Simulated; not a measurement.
The relaxed structure here is a generated cell of GeS: the first start was made by a random draw of sites in a space group, and the end was not matched to a known phase here, so it may be hypothetical.

A relaxed structure of GeS. Space group P4/mmm (No. 123). All values below come from PBEsol (plane waves to 420 eV, PAW, scalar-relativistic).

```cif
data_GeS
_chemical_formula_sum 'Ge1 S1'
_space_group_name_H-M_alt 'P4/mmm'
_space_group_IT_number 123
_space_group_name_Hall '-P 4 2'
_cell_length_a 2.60814
_cell_length_b 2.60814
_cell_length_c 5.21813
_cell_angle_alpha 90.000
_cell_angle_beta 90.000
_cell_angle_gamma 90.000
loop_
_atom_site_label
_atom_site_type_symbol
_atom_site_symmetry_multiplicity
_atom_site_Wyckoff_symbol
_atom_site_fract_x
_atom_site_fract_y
_atom_site_fract_z
_atom_site_occupancy
Ge1 Ge 1 c 0.50000 0.50000 0.00000 1
S1 S 1 d 0.50000 0.50000 0.50000 1
```

For GeS, the volume per atom is 17.75 Å³. The band gap is zero (metallic). The density of states at the Fermi level is about 0.26 states/eV/atom (0.05 eV Fermi–Dirac broadening, 18×18×9 k-mesh) and the shortest distances is Ge–Ge 2.61 Å; S–S 2.61 Å; Ge–S 2.61 Å. The k-mesh is 18×18×9.

Band energies at high-symmetry points (eV from the Fermi level; labels of this space group; no spin-orbit coupling), from −5 eV up to 2.4 eV:

```json
[
 {"point": "Γ", "energies": "1.98 1.98"},
 {"point": "X", "energies": "-4.63 -3.85"},
 {"point": "M", "energies": "-2.40 -1.78 -0.77 -0.77"},
 {"point": "Z", "energies": "-3.22 -1.49 2.05 2.05"},
 {"point": "R", "energies": "-4.93 -0.69 1.87"},
 {"point": "A", "energies": "-4.82 -4.82 -4.30 -1.55 -1.55 2.32"}
]
```

No spin polarisation in the result.

The run could not lose the symmetry of its start: the end is stationary, and may be a saddle point rather than a minimum.

All atoms sit on sites fixed by symmetry, so only the cell could relax.
